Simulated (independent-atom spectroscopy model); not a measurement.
**Neutron scattering length density of Sc₂Ge₂O₇**

Material: Sc₂Ge₂O₇, density 5.173 g/cm³ (from a DFT-relaxed cell). Computed from tabulated neutron scattering lengths and cross sections; absorption goes as the wavelength, and magnetic scattering is left out.

Input settings:

```yaml
task: "neutron"
elements: ["Sc", "Ge", "O"]
counts: [2, 2, 7]
density: 5.173   # g/cm^3
wavelength: 2.5   # A
hydrogen: "none present"
```

Wavelength 2.5 Å.

| Item | Value |
| --- | --- |
| Scattering length density | 7.29 × 10⁻⁶ Å⁻² |
| Critical q | 0.0191 Å⁻¹ |
| Absorption coefficient | 0.741 cm⁻¹ |
| Incoherent coefficient | 0.0840 cm⁻¹ |
| N × coherent cross section (no crystal structure) | 0.758 cm⁻¹ |
| 1/e length, absorption and incoherent | 12.1 mm |
| X-ray scattering length density at Cu Kα (rₑNΣf₁, Henke) | 40.7 × 10⁻⁶ Å⁻² |
